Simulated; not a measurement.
Ta2C (P4/nmm), relaxed with PBE (plane waves, PAW): a = b = 3.524 Å, c = 6.520 Å, α = β = γ = 90.00°.

| Item | Result |
|---|---|
| ΔH_f (eV/atom) | 0.38 |

Question: The same phase is relaxed and computed with PBEsol in the same code. What are the cell and these values now?

Answer: a = b = 3.485 Å, c = 6.467 Å, α = β = γ = 90.00°.

* **ΔH_f (eV/atom)**: 0.31

Constructed cells (a structure type filled with these elements, in neither database checked): Ta2C, P4/nmm (Ta on 2a, Ta on 2c, C on 2c). All cells were relaxed under the symmetry of their starts (and spin orders); stability against distortions was not tested throughout. Rows with no word on spin ran without spin polarisation. Scalar-relativistic: spin–orbit coupling is off unless named, which matters more the heavier the elements.

Potentials: the earlier of the program's two PAW sets. The files were generated under PBE; for other functionals the program regenerates the frozen cores, and for LDA and PBEsol the local potential too.

The program is a plane-wave DFT code.

Formation energies count from the lowest solids of the elements computed at the same level, not from gases.
